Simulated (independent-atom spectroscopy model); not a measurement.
**MgF₂: ion backscattering**

Material: MgF₂, density 3.15 g/cm³ (nominal value). Calculated for a thin film: kinematic factor at the mean atomic weight, Rutherford cross section in the laboratory frame with L'Ecuyer screening, area = atoms × cross section. Energy loss, isotope splitting and nuclear resonances are left out, resolution is ideal, and atoms about as light as the ion give no peak.

Conditions: 2 MeV ⁴He ions, scattering angle 160°.

| energy (keV) | assignment | relative intensity | kinematic factor | cross section (b/sr) |
| --- | --- | --- | --- | --- |
| 872 | F | 100.0 | 0.4360 | 0.102 |
| 1049 | Mg | 91.9 | 0.5247 | 0.188 |

Problem. How do the shares of the listed intensity compare with the atomic fractions?

Solution. F: 52.1 % of the intensity, 66.7 % of the atoms; Mg: 47.9 % of the intensity, 33.3 % of the atoms. The Rutherford cross section grows roughly as Z².
